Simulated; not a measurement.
# Al2O5: a first pass over candidate cells

Method: DFT PBE, scalar-relativistic, plane waves, PAW. Each cell gets a short relaxation within its symmetry: 420 eV, a coarse mesh through Γ, smearing of 0.2 eV, at most 16 steps to 0.08 eV/Å and 0.8 GPa. No spin polarisation. Energies are free energies per atom, good to about 0.1 eV/atom between metallic cells, end volumes are rough, and groups of ends are read at 0.1 Å.

The candidates are structure types from databases with the species swapped, cells proposed by chemical analogy and random cells on Wyckoff sites, with guessed sizes.

| # | made from | sites | V start (Å³/atom) |
| --- | --- | --- | --- |
| 1 | Ta2O5 cell (Pmmm) | Al 1d, 1a; O 2q, 1h, 1b, 1e | 12.4 |
| 2 | random sites (I4/mmm) | Al 4e; O 8g, 2b | 10.7 |
| 3 | random sites (P6mm) | Al 2b; O 3c, 2b | 13.5 |
| 4 | proposed by analogy (P-3m1) | Al 2d; O 2c, 2d, 1a | 10.4 |
| 5 | random sites (P6/mmm) | Al 2c; O 3f, 1a, 1b | 13.1 |
| 6 | proposed by analogy (P4/mmm) | Al 2g; O 4i, 1a | 10.8 |
| 7 | random sites (Immm) | Al 4j; O 2c, 8n | 12.6 |
| 8 | proposed by analogy (Pmmn) | Al 4e; O 4e, 2a, 4e | 10.4 |
| 9 | Ga2Te5 cell (I4/m) | Al 4d; O 8h, 2a | 11.9 |
| 10 | Ta2O5 cell (P2/m) | Al 2m; O 2n, 2m, 1c | 13.4 |
| 11 | random sites (Amm2) | Al 2b, 2a; O 4d, 4e, 2b | 11.9 |
| 12 | random sites (R-3m) | Al 6c; O 9e, 3a, 3b | 11.8 |
| 13 | random sites (P6/mmm) | Al 2e; O 3g, 2e | 12.7 |
| 14 | random sites (C2/m) | Al 4h; O 2c, 4i, 4f | 12.0 |
| 15 | Li5Sn2 cell (R-3m) | Al 6c; O 3b, 6c, 6c | 12.5 |
| 16 | random sites (R-3m) | Al 3b, 3a; O 9e, 6c | 12.8 |
| 17 | random sites (P4/mmm) | Al 1c, 1a; O 1d, 4m | 11.3 |
| 18 | Ta2O5 cell (C2) | Al 4c; O 4c, 4c, 2b | 9.5 |
| 19 | random sites (F222) | Al 8g; O 16k, 4a | 10.6 |
| 20 | random sites (P4mm) | Al 2c; O 4f, 1b | 10.6 |
| 21 | random sites (P-3m1) | Al 2d; O 3f, 1a, 1b | 11.6 |
| 22 | proposed by analogy (P6/mmm) | Al 2c; O 2e, 3f | 14.0 |
| 23 | random sites (C2/m) | Al 4f; O 8j, 2c | 12.3 |
| 24 | random sites (R-3m) | Al 3a, 3b; O 9d, 6c | 12.7 |
| 25 | random sites (Immm) | Al 4j; O 8k, 2b | 10.5 |
| 26 | Cu5Ge2 cell (R3m) | Al 3a, 3a; O 3a, 3a, 3a, 3a, 3a | 10.3 |
| 27 | V2O5 cell (C2/m) | Al 4i; O 2a, 4i, 4i | 13.0 |

Question: Rank the ends, and say which starts fall together.

Answer: The lowest end has space group P-3m1 (No. 164) and 11.9 Å³/atom; only candidate 4 reaches it. The lowest start before relaxing, candidate 22, ends 0.37 eV/atom higher, so unrelaxed energies would have misled.

```
 #  E start (eV/atom)  E end (eV/atom)  end group  V end (Å³/atom)       finished  same end as
 4               0.55             0.00      P-3m1             11.9            yes            -
 8               1.38             0.25       Pmmn             11.2  stopped early            -
27               0.79             0.26       C2/m              9.6            yes            -
22               0.46             0.37     P6/mmm             18.7            yes            -
18               0.97             0.41         C2             10.5  stopped early            -
 2               2.28             0.41     I4/mmm             11.0  stopped early            -
 6               0.50             0.42     P4/mmm             11.7            yes            -
25               1.35             0.43       Immm             15.0  stopped early            -
 9               0.86             0.54       I4/m             10.3            yes            -
10               0.66             0.54       Cmmm             11.5            yes            -
 3               3.75             0.55     P6/mmm             17.0            yes            -
12               1.09             0.62       R-3m             10.4            yes            -
 1               0.78             0.66       Pmmm             11.0            yes            -
14               1.60             0.73       C2/m             12.6  stopped early            -
11               4.59             0.76       Amm2             10.6            yes            -
 5               2.19             0.81     P6/mmm             13.3            yes            -
23               1.80             0.96       C2/m             11.0  stopped early            -
26               1.80             0.97        R3m              9.6  stopped early            -
 7               2.43             1.04     I4/mmm              8.6            yes            -
15               2.44             1.27       R-3m             10.0            yes            -
16               1.94             1.33       R-3m              9.7            yes            -
19               3.49             1.42       Fmmm             10.6  stopped early            -
17               3.24             1.50     P4/mmm             10.7  stopped early            -
21               3.96             1.80      P-3m1             12.0  stopped early            -
20               2.58             1.81       P4mm             14.3            yes            -
24               3.86             2.29       R-3m             14.1  stopped early            -
13               3.70             2.83     P6/mmm             16.6  stopped early            -
```

Energies count from the lowest end; groups are read at 0.1 Å. Cells stopped early, at the step cap or the time limit, are upper bounds. Ends are matched loosely, so a merged end can be a slightly distorted copy, and ends listed apart can be strained forms of one structure.

Weakly bound directions are ill-defined at this level, which has no dispersion term (P-3m1, P6/mmm), and this can change margins and order among such cells. Where a cell ran without spin, a magnetic state wasn't ruled out. The runs shown took about 10 CPU minutes on Intel(R) Xeon(R) 6975P-C (Granite Rapids), a shared host. Some structure types and database cells were kept out of the candidates from the start, so a known form may be missing.
